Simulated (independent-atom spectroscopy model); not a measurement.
# X-ray reflectivity of WSe₂ / SrTiO₃

Simulated: specular X-ray reflectivity by Parratt recursion with Névot-Croce roughness and Henke factors; no beam divergence or background; θ is the grazing angle of incidence, not 2θ. Photon energy 10000 eV; layers from the top.

```csv
layer,density (g/cm³),thickness (nm),roughness of its top (nm)
WSe₂,8.68,3.76,0.77
SrTiO₃,5.12,substrate,0.75
```

```
θ (°)  log₁₀ R
  0.1    -0.01
 0.15    -0.02
  0.2    -0.04
 0.25    -0.14
  0.3    -0.78
 0.35    -1.11
  0.4    -1.37
 0.45    -1.61
  0.5    -1.84
 0.55    -2.07
  0.6    -2.31
 0.65    -2.55
  0.7    -2.80
 0.75    -3.06
  0.8    -3.33
 0.85    -3.62
  0.9    -3.90
 0.95    -4.16
    1    -4.36
 1.05    -4.49
  1.1    -4.57
 1.15    -4.64
  1.2    -4.71
 1.25    -4.80
  1.3    -4.90
 1.35    -5.02
  1.4    -5.17
 1.45    -5.33
  1.5    -5.52
 1.55    -5.73
  1.6    -5.95
 1.65    -6.21
  1.7    -6.48
 1.75    -6.77
  1.8    -7.08
 1.85    -7.38
  1.9    -7.65
 1.95    -7.84
    2    -7.97
 2.05    -8.06
  2.1    -8.15
 2.15    -8.25
  2.2    -8.38
 2.25    -8.53
  2.3    -8.71
 2.35    -8.91
```

The reflectivity stays below one half from 0.3° on. Away from its ends the grid shows no minima deeper than 0.02 in log₁₀ R, and log₁₀ R is -8.9 at 2.35°.
